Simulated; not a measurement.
Level of theory: DFT, LDA, scalar-relativistic, collinear spin; plane waves to 420 eV with PAW datasets, Γ-centred 10×10×8 mesh, 0.05 eV Gaussian smearing. The datasets are the program's generated set soft_2.

A crystal of composition XNiGe, relaxed at this level of theory, gives this pattern between 10° and 80°.

Cu Kα1 powder pattern (kinematic, no thermal factors).
| 2θ (°) | relative intensity |
| --- | --- |
| 24.21 | 3 |
| 25.41 | 31 |
| 35.38 | 100 |
| 44.79 | 40 |
| 49.59 | 10 |
| 51.56 | 3 |
| 52.20 | 5 |
| 56.53 | 8 |
| 58.33 | 24 |
| 69.03 | 22 |
| 71.18 | 4 |
| 74.86 | 4 |
| 76.43 | 22 |

Problem. Which lattice and cell does the pattern come from?

Solution. Hexagonal, space group P-6m2 (No. 187), a = 4.044 Å, b = 4.044 Å, c = 3.673 Å, α = 90.00°, β = 90.00°, γ = 120.00°. The line positions fix the lattice at most, not the space group, and lines under 1 % of the strongest aren't listed; this is the group of the computed cell.

The calculation on XNiGe, where X is one element, gave:

```
Band gap                                              : zero (metallic)
Density of states at the Fermi level                  : 1.3 states/(eV·atom)
Magnetic state                                        : non-magnetic (the starting moments died out)
Site spin moments                                     : none
f electrons (orthogonalised atomic orbitals)          : X 1.66
Formation energy from the elements (0 K, uncorrected) : -0.64 eV/atom
```

Sites: X on 1a, Ni on 1f, Ge on 1d.

Problem. Which element is X?
A. Th
B. Pa
C. Bi
D. Fr

Solution. B. X is Pa, so the compound is PaNiGe.

This is a trial structure made by placing the elements on a prototype's sites, so it needn't be the stable form.

No spin–orbit coupling, a notable omission for heavy elements. The starting moments died out; a magnetic state reached from other starts isn't excluded.

Timing: the run behind this (3 atoms in its input, 2 SCF iterations) needed 39 s on 4 threads (processor not recorded). The program was a development build.
